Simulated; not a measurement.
C:
```cif
data_C8
_chemical_formula_sum 'C8'
_space_group_name_H-M_alt 'P 1'
_space_group_IT_number 1
_cell_length_a 5.29594
_cell_length_b 5.29594
_cell_length_c 5.29594
_cell_angle_alpha 60.000
_cell_angle_beta 60.000
_cell_angle_gamma 60.000
loop_
_space_group_symop_operation_xyz
  'x, y, z'
loop_
_atom_site_label
_atom_site_type_symbol
_atom_site_fract_x
_atom_site_fract_y
_atom_site_fract_z
_atom_site_occupancy
C1 C 0.57055 0.28836 0.57055 1
C2 C 0.96164 0.67945 0.67945 1
C3 C 0.57055 0.57055 0.28836 1
C4 C 0.67945 0.96164 0.67945 1
C5 C 0.57055 0.57055 0.57055 1
C6 C 0.67945 0.67945 0.67945 1
C7 C 0.28836 0.57055 0.57055 1
C8 C 0.67945 0.67945 0.96164 1
```

Relaxed with PBEsol. PBEsol (plane waves, PAW) gives a gap of 2.25 eV.

Q: What gap does HSE06 give on the same cell (PAW)?

A: 3.20 eV, 0.95 eV more. The hybrid was solved on a coarser mesh and at special points; its gap is the smallest among all of these.

```
k  v1 PBEsol  c1 PBEsol  v1 HSE06  c1 HSE06
-  ---------  ---------  --------  --------
Γ       0.00       2.25      0.00      3.20
X      -2.89       3.26       [?]       [?]
L      -1.79       2.29       [?]       [?]
W      -3.17       3.55       [?]       [?]
K      -2.62       3.21       [?]       [?]
```

Q: Top valence (v1) and lowest conduction level (c1) in eV from each method's valence maximum (which need not be a listed point): supply the withheld HSE06 values.

A: 
- K, v1 HSE06: -2.86
- K, c1 HSE06: 4.33
- L, v1 HSE06: -1.95
- L, c1 HSE06: 3.34
- W, v1 HSE06: -3.47
- W, c1 HSE06: 4.67
- X, v1 HSE06: -3.17
- X, c1 HSE06: 4.40

Cost on shared cores: the PBEsol run (SCF on a 7×7×7 mesh, then bands and DOS) about 50 core-seconds (a rough figure), the HSE06 run (SCF on 4×4×4, then a few points) about 4 core-minutes (a rough figure); the tasks are unlike.

Space group Fd-3m. The start of the workflow was typed in or built on a structure type. Its sites differ from those of the usual phase in this space group: another stacking or structure type. The PBEsol relaxation kept the symmetry of its start; its stability against distortions is not shown here.

Potentials: the earlier of the program's two PAW sets. The files were generated under PBE; for other functionals the program regenerates the frozen cores, and for LDA and PBEsol the local potential too.
